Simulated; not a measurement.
Task: Each is relaxed and computed with PBE in a plane-wave PAW code. Which is the only metal?
(A) MoSe2, P6_3/mmc (Mo on 2c, Se on 4f)
(B) Te2Mo, P6_3/mmc (Te on 4f, Mo on 2c)
(C) AlMo2C, P6_3/mmc (Al on 2d, Mo on 4f, C on 2a)
(D) MoS2, R3m (Mo on 3a, S on 3a, S on 3a)

Result: C, AlMo2C, P6_3/mmc (Al on 2d, Mo on 4f, C on 2a). AlMo2C: metal; MoSe2: gap 1.41 eV; Te2Mo: gap 0.97 eV (indirect); MoS2: gap 1.45 eV (indirect). Typed or built starts, not in the databases checked: AlMo2C, P6_3/mmc (Al on 2d, Mo on 4f, C on 2a). Relaxed with the layers much too far apart, which pushes the gaps up from the bulk's towards those of single layers: MoSe2, Te2Mo and MoS2. Weakly bound layers, chains or molecules computed without a dispersion correction, so cells and soft constants are ill determined: MoSe2, P6_3/mmc (Mo on 2c, Se on 4f); Te2Mo, P6_3/mmc (Te on 4f, Mo on 2c); MoS2, R3m (Mo on 3a, S on 3a, S on 3a). All cells were relaxed under the symmetry of their starts (and spin orders); stability against distortions was not tested throughout. Rows with no word on spin ran without spin polarisation. Spin–orbit coupling is left out wherever it is not named.

Potentials: the earlier of the program's two PAW sets.
